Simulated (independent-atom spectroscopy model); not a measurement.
## Ion backscattering of Cs₂RbScF₆

Material: Cs₂RbScF₆, density 3.929 g/cm³ (from a DFT-relaxed cell). Calculated for a thin film: kinematic factor at the mean atomic weight, Rutherford cross section in the laboratory frame with L'Ecuyer screening, area = atoms × cross section. Energy loss, isotope splitting and nuclear resonances are left out, resolution is ideal, and atoms about as light as the ion give no peak.

Conditions: 1 MeV ⁴He ions, scattering angle 165°.

```csv
energy (keV),assignment,relative intensity,kinematic factor,cross section (b/sr)
431,F,7.5,0.4312,0.397
704,Sc,7.3,0.7040,2.32
832,Rb,22.8,0.8317,7.22
888,Cs,100.0,0.8883,15.9
```
